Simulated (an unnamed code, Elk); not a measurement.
# Core holes on K in K2Pt

```
K Pt
1.0
     0.00000    3.78146    3.78146
     3.78146    0.00000    3.78146
     3.78146    3.78146    0.00000
K Pt
2 1
Direct
  0.75000 0.75000 0.75000
  0.25000 0.25000 0.25000
  0.00000 0.00000 0.00000
```

The cell is Materials Project entry mp-1062676, used as a structure alone.

All numbers are LDA results (scalar-relativistic) from Elk 11.2.3 (with local patches), with a Γ-centred 5×5×5 k mesh, Fermi–Dirac smearing of 0.027 eV, R·Kmax = 7, lmax = 8, sphere radii K 2.64, Pt 3.08 bohr, no spin polarisation. Methods: all-electron APW+lo with Dirac cores.

Spin–orbit coupling is left out of the bands (the Dirac cores keep it), which matters for the heavy atoms. Elk's basis wasn't converged run by run; on seven test crystals its gaps without spin–orbit coupling lay within 0.04 eV of a second all-electron code.

Part or all of an electron is taken from a core state of atom 1 (K) and put into the lowest empty bands, so the cell stays neutral. The hole repeats at 5.3 Å and is shared by both spins, which makes its energy higher than that of a spin-polarised hole, most of all for deep s shells.

```csv
hole,ground-state level below the valence top (eV),ΔE per electron (eV),level below the new Fermi level (eV),valence charge drawn into the sphere (e)
0.50 in 2p3/2,273.12,?,?,0.204
1.00 in 2p3/2,273.12,292.50,310.22,0.474
```

Fill in "ΔE per electron (eV)" for the row "0.50 in 2p3/2".

283.57.

Fill in "level below the new Fermi level (eV)" for the row "0.50 in 2p3/2".

292.54.

What does the unnamed code give on PAW files with a hole dataset, in the same cell and mesh (cutoff 420 eV, files made under PBE, valence without spin)?

2s 362.07 eV, 1s 3591.94 eV, 2p 292.26 eV. For p, d and f shells these are weighted means of the spin–orbit lines, which lie above the line of higher j. The two programs treat the hole's spin and the core's relativity in different ways, so their absolute values needn't agree.

Wall time of the runs with 3 atoms in the input: unnamed code (2 runs), 5.1 to 8.8 s each. They ran on one thread of Arm Neoverse V2. The times give a sense of scale. The hosts were shared with other jobs. The unnamed code was a development build.
